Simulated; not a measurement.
TiPbO$_{3}$:
Space group P4mm (No. 99); a = b = 3.8547 Å, c = 4.0534 Å, α = β = γ = 90.00°

```json
[
 {"atom": "Ti", "site": "1b", "symmetry": "4mm", "x": "0.5000", "y": "0.5000", "z": "0.4557"},
 {"atom": "Pb", "site": "1a", "symmetry": "4mm", "x": "0.0000", "y": "0.0000", "z": "0.9896"},
 {"atom": "O", "site": "1b", "symmetry": "4mm", "x": "0.5000", "y": "0.5000", "z": "0.8942"},
 {"atom": "O", "site": "2c", "symmetry": "2mm.", "x": "0.0000", "y": "0.5000", "z": "0.3833"}
]
```

Relaxed with LDA.

Question: Give the optical modes at the zone centre with their infrared and Raman activity from DFPT, LDA in a plane-wave PAW code.

Answer: Transverse frequencies, without the LO–TO term; a row sums one degenerate level.

```
ω (cm⁻¹)  degeneracy  IR ((D/Å)²/amu)  Raman (Å⁴/amu)  activity  symmetry
--------  ----------  ---------------  --------------  --------  --------
79                 2            41.86              74  IR+Raman         E
143                1             8.44              95  IR+Raman        A1
191                2            82.77             260  IR+Raman         E
274                2             0.59             160  IR+Raman         E
281                1             0.00             120     Raman        B1
341                1            24.29             160  IR+Raman        A1
509                2            32.12             440  IR+Raman         E
628                1            28.08            1400  IR+Raman        A1
```

Question: How high does the top mode go among those that the LO–TO term moves?

Answer: 688 cm⁻¹ for q along x, 688 cm⁻¹ for q along y, 776 cm⁻¹ for q along z.

The LDA relaxation kept the symmetry of its start; phonons on a q-mesh show no instability. No spin polarisation was allowed. Scalar-relativistic: spin–orbit coupling is off unless named, which matters more the heavier the elements.

Potentials: the later of the program's two PAW sets.
